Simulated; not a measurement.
NaI (rock salt, space group No. 225) at seven volumes, plane-wave PAW HSE06, scaled uniformly. One row is withheld.

```
V (Å³/atom)  P (GPa)  gap on the k-mesh (eV)
-----------  -------  ----------------------
31.075          1.86                    4.94
32.099          1.13                    4.84
33.124          0.52                    4.74
34.148          0.00                    4.65
35.173         -0.44                    4.57
36.197         -0.80                    4.49
37.222             ?                       ?
```

Problem. Fit the shown pressures and predict the withheld one.

Solution. P = (3/2)B₀(x^(7/2) − x^(5/2))[1 + (3/4)(B′ − 4)(x − 1)] with x = (V₀/V)^(2/3). Least squares on the six rows gives V₀ = 34.148 Å³/atom, B₀ = 15.8 GPa, B′ = 4.70. At V = 37.222, x = 0.9442 and P = -1.11 GPa. The run itself gave -1.11 GPa.

Problem. Do the same for the gap.

Solution. A parabola in y = ln(V/V₀) gives E_g = 4.65 + (-2.9)y + (2)y² eV; at y = 0.0862 that is 4.42 eV. The run gave 4.42 eV.

Space group Fm-3m (rock salt). Symmetry was held in the HSE06 relaxation. Scalar-relativistic: spin–orbit coupling is off unless named, which matters more the heavier the elements.

Potentials: the later of the program's two PAW sets.
